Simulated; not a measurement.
A plane-wave run on Tl$_{2}$Pd

input.yaml

```yaml
crystal:
  lattice:
    - [-3.38134249, 3.38134249, 2.89570272]
    - [3.38134249, -3.38134249, 2.89570272]
    - [3.38134249, 3.38134249, -2.89570272]
  atoms:
    - { symbol: Pd, position: [0.25, 0.25, 0.0] }
    - { symbol: Pd, position: [0.75, 0.75, 0.0] }
    - { symbol: Tl, position: [0.6656, 0.1656, 0.8312] }
    - { symbol: Tl, position: [0.1656, 0.3344, 0.5] }
    - { symbol: Tl, position: [0.3344, 0.8344, 0.1688] }
    - { symbol: Tl, position: [0.8344, 0.6656, 0.5] }
  symmetry: { tolerance: 0.0003 }
kpoints:
  mp_grid: { grid: [8, 8, 8], shift: [0, 0, 0] }
  band_path:
    path:
      - [0.0, 0.0, 0.0]
      - [0.0, 0.0, 0.5]
      - [-0.5, 0.5, 0.5]
      - [0.0, 0.0, 0.0]
      - [0.43334524, 0.43334524, -0.43334524]
      - [-0.43334524, 0.56665476, 0.43334524]
      - [-0.5, 0.5, 0.5]
      - [0.0, 0.0, 0.5]
      - [0.25, 0.25, 0.25]
      - [0.0, 0.5, 0.0]
      - [0.0, 0.0, 0.0]
    npoints: 6
magnetization:
  spin_polarized: false
scf:
  occupations: { method: fermi_dirac }
  lower_state_search: "off"
  max_iter: 200
hamiltonian:
  pseudopotentials: { kind: paw }
  xc: pbe
basis:
  ecutwfc: 420
  fft_grid_basis: typed
output:
  forces: true
  stress: true
  eigenvalues: true
  bader: true
  populations: true
  elf: true
  write_potential: true
  volumetric_format: npy
  dos:
    e_range: [-12, 8]
    de: 0.05
    projected: { site_lists: { Pd: [Pd], Tl: [Tl] } }
checkpoint:
  read: saved_state
```

The run starts from an earlier solution of this cell. 

Parts of the output:

```
Pseudopotentials: kind: paw
Pseudopotential: Pd, paw, valence charge 18, recommended cutoff 420 eV (normal), Pd.paw
Pseudopotential: Tl, paw, valence charge 13, recommended cutoff 420 eV (normal), Tl.paw
Functional definition: PBE
  exchange = pbe_x(kappa = kappa, mu = beta*pi^2/3)
  correlation = pbe_c(beta = beta)
Crystal: 6 atoms, lattice volume = 132.432 Å³
Basis set: ecut = 420 eV, 2609 PW (Γ), exchange–correlation on 80×80×80 points (8 copies of the dense FFT grid, shifted against one another)
Bands: 53, of which v1, the nominal top of the filled ones, is band 44 counted from 1 (43 counted from 0)
Symmetry: 16 space group operations
Space group: I4/mcm (ITA 140), of the structure as read, at distance tolerance 1.5e-3 Å
k-points: 59 of 512
Initial density: read from a saved state, or passed on in memory by an earlier SCF of this step, an earlier step, the calling program or the single point that the run made first
Functional: x = pbe(κ = 0.804, μ = 0.2195), c = pbe(β = 0.0667)
Free energy (F): -59723.0651 eV
Harris-Foulkes:  -59723.0651 eV  (|F-HF|=4.95e-9)
Internal energy: -59722.9931 eV  (E = F + TS)
E sigma→0 (E₀):  -59723.0291 eV
Entropy (-TS):   -0.0720 eV (-11.996 meV/atom)
Fermi energy:    13.7776 eV
--- Forces (eV/Å), atoms counted from 1 ---
  atom   1  Pd     0.0000     0.0000     0.0000
  atom   2  Pd     0.0000     0.0000     0.0000
  atom   3  Tl    -0.0446    -0.0446     0.0000
  atom   4  Tl     0.0446    -0.0446     0.0000
  atom   5  Tl     0.0446     0.0446     0.0000
  atom   6  Tl    -0.0446     0.0446     0.0000
--- Stress (GPa, compression-positive) ---
        3.9575       0.0000       0.0000
        0.0000       3.9575       0.0000
        0.0000       0.0000       3.5870
  P = ⅓ Tr σ = 3.8340 GPa (38.340 kbar)
--- Bader charges: 6 sites ---
  site symbol  charge [e]  shift [e]
     0     Pd     -0.3543     0.0000
     1     Pd     -0.3544     0.0000
     2     Tl      0.1772     0.0000
     3     Tl      0.1772     0.0000
     4     Tl      0.1772     0.0000
     5     Tl      0.1772     0.0000
```

Origin: a database entry at a rescaled volume.

Timing: the run behind this (6 atoms in its input) took 52 s on one thread (processor not recorded). The program was a development build.
